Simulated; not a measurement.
NaCNO in space group R3m (No. 160; Na on 3a, C on 3a, N on 3a, O on 3a), DFT-PBE with PAW potentials, all energies at zero smearing, with the estimated change up to a 700 eV cutoff added, with one set of potentials and settings (totals compare only within such a set). Cell of 4 atoms (1 Na, 1 C, 1 N, 1 O): -2690.153 eV.

```csv
element,reference phase,E (eV/atom)
Na,"P6_3/mmc, 2 atoms in the cell",-1486.4171
C,"P6_3/mmc, 4 atoms in the cell",-250.9479
N,"Pa-3, 8 atoms in the cell",-384.0325
O,"C2/m, 4 atoms in the cell, spin-polarised",-565.0000
```

Formation energy per atom, worked out: (-2690.153 − 1×(-1486.4171) − 1×(-250.9479) − 1×(-384.0325) − 1×(-565.0000))/4 = -0.939 eV/atom (-91 kJ per mol of atoms), at 0 K, without zero-point energy or fitted corrections.

The workflow started from a Materials Project entry (that database holds measured and hypothetical structures alike); the Crystallography Open Database files this formula in space group No. 160, but the cells were not matched. Its standing as an ambient phase is unchecked. The cell was relaxed with PBE under the symmetry of its start; its stability against distortions is not shown here. The references are the lowest solids computed at this level, not always the standard phases (solids in place of the gases).

Potentials: the later of the program's two PAW sets.
